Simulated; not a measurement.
A starting guess for Eu:

```yaml
crystal:
  lattice:
    - [-2.30500, 2.30500, 2.30500]
    - [2.30500, -2.30500, 2.30500]
    - [2.30500, 2.30500, -2.30500]
  atoms:
    - { symbol: Eu, position: [0.00000, 0.00000, 0.00000], spin: 7.0 }
```

Problem. What pressure does r²SCAN (plane waves, PAW) find here?

Solution. -1.2 GPa.

Problem. Cell and atoms are relaxed under the start's symmetry. What changes?

Solution. The volume shrinks by 9.3 % and the energy changes by -19 meV/atom; space group Im-3m. Structure at the end of this first relaxation, on a coarse k-mesh:
```yaml
crystal:
  lattice:
    - [-2.23126, 2.23126, 2.23126]
    - [2.23126, -2.23126, 2.23126]
    - [2.23126, 2.23126, -2.23126]
  atoms:
    - { symbol: Eu, position: [0.00000, 0.00000, 0.00000] }
```

The cell was relaxed with r²SCAN under the symmetry of its start. The runs shown start from the moments given; the last run of the workflow is ferromagnetic, chosen from 3 collinear starts compared on coarse meshes (ties went to the first, and starts can fall back to one state), not a proven ground state. Textbook magnetic order: helical. Caveat: open 4f shells can settle in a state that is not the lowest. No Hubbard U is applied. Scalar-relativistic: spin–orbit coupling is off unless named, which matters more the heavier the elements.

Potentials: the later of the program's two PAW sets.
